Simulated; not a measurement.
Question: TeO2 in space group P2_12_12_1 (No. 19; Te on 4a, O on 4a, O on 4a) is relaxed with DFT-r²SCAN with PAW potentials. What lattice parameters of the conventional cell result?

Answer: a = 4.433 Å, b = 4.883 Å, c = 8.784 Å.

Question: Give the free coordinates with the occupied sites.

Answer: In one choice of origin and axes:

```csv
atom,site,symmetry,x,y,z
Te,4a,1,0.3814,0.0322,0.6025
O,4a,1,0.2746,0.3571,0.4603
O,4a,1,0.1710,0.7535,0.2754
```

Question: Is it a metal or does it have a gap at this level?

Answer: A gap of 3.49 eV, indirect.

The workflow started from a Materials Project entry (that database holds measured and hypothetical structures alike); the Crystallography Open Database files this formula in space group No. 19, but the cells were not matched. Whether it is the stable phase at ambient conditions was not checked. Symmetry was held in the r²SCAN relaxation; its stability against distortions is not shown here. Spin–orbit coupling is left out wherever it is not named.

Potentials: the later of the program's two PAW sets.
